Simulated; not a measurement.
## Calculated with an electronic-structure code: NaSnN, vacancy hop by nudged elastic band

The input file (plane waves):

```yaml
crystal:
  lattice:
    - [3.372716, 5.841706, 0.0]
    - [-3.372716, 5.841706, 0.0]
    - [0.0, 0.0, 11.029628]
  atoms:
    - { symbol: Sn, position: [-6.93e-05, -0.00032837, -0.00231553] }
    - { symbol: Sn, position: [0.00198097, -0.00400138, 0.49970603] }
    - { symbol: Na, position: [0.16501014, 0.16624646, 0.24783558] }
    - { symbol: Na, position: [0.3362244, 0.32654918, 0.74778949] }
    - { symbol: "N", position: [0.33140934, 0.33836457, 0.09776182] }
    - { symbol: "N", position: [0.16596861, 0.16917806, 0.59728047] }
    - { symbol: Sn, position: [0.00696661, 0.49360485, -0.00240822] }
    - { symbol: Sn, position: [0.00333097, 0.50245701, 0.49948029] }
    - { symbol: Na, position: [0.16221221, 0.6675713, 0.24983049] }
    - { symbol: Na, position: [0.33531026, 0.83444531, 0.74236324] }
    - { symbol: "N", position: [0.33281374, 0.83484075, 0.10004862] }
    - { symbol: "N", position: [0.16370554, 0.6631779, 0.59869061] }
    - { symbol: Sn, position: [0.50839332, 0.00126403, 0.00287777] }
    - { symbol: Sn, position: [0.50330725, 0.00125793, 0.49844398] }
    - { symbol: Na, position: [0.82279172, 0.33484506, 0.74621617] }
    - { symbol: "N", position: [0.83936906, 0.33249417, 0.09812895] }
    - { symbol: "N", position: [0.66189735, 0.16800765, 0.59879753] }
    - { symbol: Sn, position: [0.49588815, 0.50259294, -0.00065819] }
    - { symbol: Sn, position: [0.50252492, 0.4972758, 0.50259307] }
    - { symbol: Na, position: [0.67190014, 0.66181472, 0.2451335] }
    - { symbol: Na, position: [0.83276174, 0.83097697, 0.74657321] }
    - { symbol: "N", position: [0.83721029, 0.83490066, 0.09756038] }
    - { symbol: "N", position: [0.67160061, 0.66453024, 0.59512836] }
kpoints:
  mp_grid: { grid: [3, 3, 2] }
magnetization:
  spin_polarized: false
scf:
  occupations: { method: cold, width: 0.15 }
hamiltonian:
  pseudopotentials: { kind: paw }
  xc: pbe
basis:
  ecutwfc: 420
neb:
  images: 5
  relax_end_points: true
  climbing: true
  f_tol: 0.05
  max_iterations: 40
  order_check: false
  final_atoms:
    - { symbol: Sn, position: [-6.93e-05, -0.00032837, -0.00231553] }
    - { symbol: Sn, position: [0.00198097, -0.00400138, 0.49970603] }
    - { symbol: Na, position: [0.16501014, 0.16624646, 0.24783558] }
    - { symbol: Na, position: [0.3362244, 0.32654918, 0.74778949] }
    - { symbol: "N", position: [0.33140934, 0.33836457, 0.09776182] }
    - { symbol: "N", position: [0.16596861, 0.16917806, 0.59728047] }
    - { symbol: Sn, position: [0.00696661, 0.49360485, -0.00240822] }
    - { symbol: Sn, position: [0.00333097, 0.50245701, 0.49948029] }
    - { symbol: Na, position: [-0.33487969, 1.1640012, 0.24539133] }
    - { symbol: Na, position: [0.33531026, 0.83444531, 0.74236324] }
    - { symbol: "N", position: [0.33281374, 0.83484075, 0.10004862] }
    - { symbol: "N", position: [0.16370554, 0.6631779, 0.59869061] }
    - { symbol: Sn, position: [0.50839332, 0.00126403, 0.00287777] }
    - { symbol: Sn, position: [0.50330725, 0.00125793, 0.49844398] }
    - { symbol: Na, position: [0.82279172, 0.33484506, 0.74621617] }
    - { symbol: "N", position: [0.83936906, 0.33249417, 0.09812895] }
    - { symbol: "N", position: [0.66189735, 0.16800765, 0.59879753] }
    - { symbol: Sn, position: [0.49588815, 0.50259294, -0.00065819] }
    - { symbol: Sn, position: [0.50252492, 0.4972758, 0.50259307] }
    - { symbol: Na, position: [0.67190014, 0.66181472, 0.2451335] }
    - { symbol: Na, position: [0.83276174, 0.83097697, 0.74657321] }
    - { symbol: "N", position: [0.83721029, 0.83490066, 0.09756038] }
    - { symbol: "N", position: [0.67160061, 0.66453024, 0.59512836] }
```

Launch command:

```bash
dft run input.yaml --threads 4 --pin off --max-ram 8192MiB --backend cpu --events-out ev --progress --plain --runs-dir out
```

Origin of the cell: a database entry, scaled a little.

The cell is 2×2×1 cells of NaSnN with one Na taken out; atom 9 (Na) hops into the empty site, 3.35 Å away before the end points are relaxed. All atoms were shaken by about 0.02 Å first.

Output (shortened):

```
SCF iter   1: F=—  HF=-61670.098500 eV  Δρ=5.33e-3  dr2=1.56e-1  defer=2
SCF iter   2: F=—  HF=-61670.080542 eV  S|Δr|=    0.00e0  Δρ=2.37e-3  dr2=3.65e-2  defer=4
SCF iter   3: F=—  HF=-61670.077256 eV  S|Δr|=    0.00e0  Δρ=1.48e-3  dr2=1.65e-2  defer=4
[… 5 lines left out …]
SCF iter   9: F=—  HF=-61670.072456 eV  S|Δr|=    0.00e0  Δρ=1.31e-5  dr2=8.33e-7  defer=4
SCF iter  10: F=—  HF=-61670.072456 eV  S|Δr|=    0.00e0  Δρ=5.21e-6  dr2=1.59e-7  defer=4
SCF iter  11: F=-61670.072456 eV  HF=-61670.072456 eV  S|Δr|=    0.00e0  Δρ=1.79e-6  dr2=1.54e-8
NEB iter   1: max|band force component| = 2.764e0 eV/Å  barrier→ = 1.0186 eV  barrier← = 1.0186 eV  Δτ_max = 0.1995 Å  (80 SCF iters)
NEB iter   2: max|band force component| = 1.567e0 eV/Å  barrier→ = 0.6248 eV  barrier← = 0.6248 eV  Δτ_max = 0.2000 Å  (54 SCF iters)
NEB iter   3: max|band force component| = 8.374e-1 eV/Å  barrier→ = 0.5704 eV  barrier← = 0.5704 eV  Δτ_max = 0.2000 Å  (70 SCF iters)
NEB iter   4: max|band force component| = 8.796e-1 eV/Å  barrier→ = 0.4991 eV  barrier← = 0.4991 eV  Δτ_max = 0.0813 Å  (65 SCF iters)
NEB iter   5: max|band force component| = 3.909e-1 eV/Å  barrier→ = 0.3818 eV  barrier← = 0.3818 eV  CI = image 3  Δτ_max = 0.0280 Å  (51 SCF iters)
NEB iter   6: max|band force component| = 2.217e-1 eV/Å  barrier→ = 0.3694 eV  barrier← = 0.3694 eV  CI = image 3  Δτ_max = 0.0442 Å  (48 SCF iters)
NEB iter   7: max|band force component| = 3.667e-2 eV/Å  barrier→ = 0.3618 eV  barrier← = 0.3618 eV  CI = image 3  Δτ_max = 0.0000 Å  (44 SCF iters)
--- NEB band (7 images, 7 band iterations, 412 SCF iterations, 91 more in tests of the images' electronic states and relaxations of end points) ---
  forward barrier  = 0.361785 eV
  backward barrier = 0.361785 eV
  lagrangian_above_aufbau_ev (what the smearing adds, to first order; not taken off the barriers): saddle image +0.003157 eV, end points +0.002131 and +0.002079 eV
  climbing image's point = of an order that was not read
  energies are F+E_penalty+E_count in eV, relative to image 0
  image     s (Å)  Δ vs image 0  max|band force component| (eV/Å)
      0    0.0000      0.000000                                 —
      1    0.6115      0.089762                          2.357e-2
      2    1.2232      0.264921                          3.146e-2
  *   3    1.8349      0.361785                          3.667e-2
      4    2.4470      0.264719                          3.170e-2
      5    3.0590      0.089489                          2.357e-2
      6    3.6709     -0.000000                                 —
```

The converged band:

| image | path over all atoms (Å) | ΔF (eV) | Na x | y | z (Å) |
| --- | --- | --- | --- | --- | --- |
| 0 | 0.00 | 0.000 | -1.68 | 4.85 | 2.69 |
| 1 | 0.61 | 0.090 | -2.19 | 4.87 | 2.75 |
| 2 | 1.22 | 0.265 | -2.76 | 4.90 | 2.82 |
| 3 | 1.83 | 0.362 | -3.37 | 4.90 | 2.85 |
| 4 | 2.45 | 0.265 | -3.98 | 4.90 | 2.82 |
| 5 | 3.06 | 0.089 | -4.55 | 4.87 | 2.75 |
| 6 | 3.67 | 0.000 | -5.05 | 4.86 | 2.68 |

Highest image (3), forces in eV/Å:

```xyz
23
Lattice="3.373 5.842 0.000 -3.373 5.842 0.000 0.000 0.000 11.030" Properties=species:S:1:pos:R:3:forces:R:3 pbc="T T T" image=3
Sn    0.005   -0.071   -0.076    0.000    0.003   -0.016
Sn    0.005    0.090    5.628    0.000   -0.003   -0.007
Na    0.005    2.258    2.693    0.000    0.018    0.006
Na    0.005    3.933    8.238    0.000   -0.003    0.001
N     0.005    3.781    0.881    0.000   -0.019    0.013
N     0.005    2.035    6.653    0.000   -0.014   -0.006
Sn   -1.688    2.816   -0.094   -0.004    0.004   -0.002
Sn   -1.692    2.994    5.556   -0.009   -0.003    0.001
Na   -3.368    4.897    2.850    0.000    0.037   -0.003
Na   -1.670    6.874    8.231    0.001   -0.005    0.007
N    -1.719    6.749    1.041   -0.015   -0.003    0.021
N    -1.673    4.931    6.664   -0.001    0.006    0.000
Sn    1.698    2.816   -0.094    0.004    0.004   -0.002
Sn    1.702    2.994    5.556    0.009   -0.003    0.001
Na    1.680    6.874    8.231   -0.001   -0.005    0.007
N     1.729    6.749    1.041    0.015   -0.003    0.021
N     1.683    4.931    6.664    0.001    0.006    0.000
Sn    0.005    5.763    0.114    0.000   -0.005   -0.025
Sn    0.005    5.898    5.556    0.000    0.011   -0.007
Na    0.005    7.470    2.707    0.000   -0.011    0.002
Na    0.005    9.767    8.225    0.000    0.000    0.008
N     0.005    9.606    0.889    0.000   -0.020   -0.006
N     0.005    7.853    6.648    0.000    0.008   -0.017
```

Barrier of this path: 0.36 eV forwards, 0.36 eV backwards, after 7 band iterations.

Caveats: no moments, though an odd count or open d shells may carry them; the k mesh is coarse if the cell is a metal; a small cell with a neutral vacancy and no spin, whose shape can make like sites unlike; the cell is held at a rescaled volume, and strain moves barriers; the hop was drawn among near neighbours and need not be the easiest path; few images and a loose tolerance, and neither the top nor the ends were tested for their order.

Time: 13 min on 4 threads of Intel(R) Xeon(R) Platinum 8488C (Sapphire Rapids) (shared host), peak memory 3.5 GiB, from the program's own first density.
